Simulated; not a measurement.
SiGe:
```cif
data_Ge6Si6
_chemical_formula_sum 'Si6 Ge6'
_space_group_name_H-M_alt 'R-3m :H'
_space_group_IT_number 166
_space_group_name_Hall '-R 3 2"'
_cell_length_a 3.92093
_cell_length_b 3.92093
_cell_length_c 19.17527
_cell_angle_alpha 90.000
_cell_angle_beta 90.000
_cell_angle_gamma 120.000
loop_
_atom_site_label
_atom_site_type_symbol
_atom_site_symmetry_multiplicity
_atom_site_Wyckoff_symbol
_atom_site_fract_x
_atom_site_fract_y
_atom_site_fract_z
_atom_site_occupancy
Si1 Si 6 c 0.00000 0.00000 0.06115 1
Ge1 Ge 6 c 0.00000 0.00000 0.43593 1
```
(The calculation used a cell of 4 atoms; values per cell refer to that cell.)

This is the PBEsol-relaxed structure.

Question: All from PBEsol in a plane-wave PAW code, unless another level is named. Give the electronic dielectric constant ε∞ (DFPT).

Answer: 15.3 (xx = yy), 15.5 (zz).

Question: Predict the Born charges (a third of the trace).

Answer: Si -0.05, Ge +0.05 e.

The start of the workflow was typed in or built on a structure type; neither database checked (COD, Materials Project) lists it. Whether it is the stable phase at ambient conditions was not checked. Symmetry was held in the PBEsol relaxation; of distortions, only those at the zone centre were tested. Scalar-relativistic: spin–orbit coupling is off unless named, which matters more the heavier the elements.

Potentials: the earlier of the program's two PAW sets. The files were generated under PBE; for other functionals the program regenerates the frozen cores, and for LDA and PBEsol the local potential too.
